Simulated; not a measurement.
LiBeSb:
```cif
data_Be2Li2Sb2
_chemical_formula_sum 'Li2 Be2 Sb2'
_space_group_name_H-M_alt 'P63mc'
_space_group_IT_number 186
_space_group_name_Hall 'P 6c -2c'
_cell_length_a 4.16137
_cell_length_b 4.16137
_cell_length_c 6.77125
_cell_angle_alpha 90.000
_cell_angle_beta 90.000
_cell_angle_gamma 120.000
loop_
_atom_site_label
_atom_site_type_symbol
_atom_site_symmetry_multiplicity
_atom_site_Wyckoff_symbol
_atom_site_fract_x
_atom_site_fract_y
_atom_site_fract_z
_atom_site_occupancy
Li1 Li 2 a 0.00000 0.00000 0.15457 1
Be1 Be 2 b 0.33333 0.66667 0.00600 1
Sb1 Sb 2 b 0.33333 0.66667 0.38944 1
```

Relaxed with r²SCAN. 

Question: HSE06 on this cell (PAW) gives a gap of 1.34 eV. What does r²SCAN give?

Answer: 1.13 eV.

Cost on shared cores: the r²SCAN run (SCF on a 8×8×4 mesh, then bands and DOS) about 70 core-seconds (a rough figure), the HSE06 run (SCF on 5×5×3, then a few points) very roughly 2.4 core-minutes; the tasks are unlike.

Space group P6_3mc. The workflow started from a Materials Project entry (that database holds measured and hypothetical structures alike); the Crystallography Open Database files this formula in space group No. 186, but the cells were not matched. Its standing as an ambient phase is unchecked. Symmetry was held in the r²SCAN relaxation; of distortions, only those at the zone centre were tested. Spin–orbit coupling is left out wherever it is not named.

Potentials: the later of the program's two PAW sets.

The program is a plane-wave DFT code.
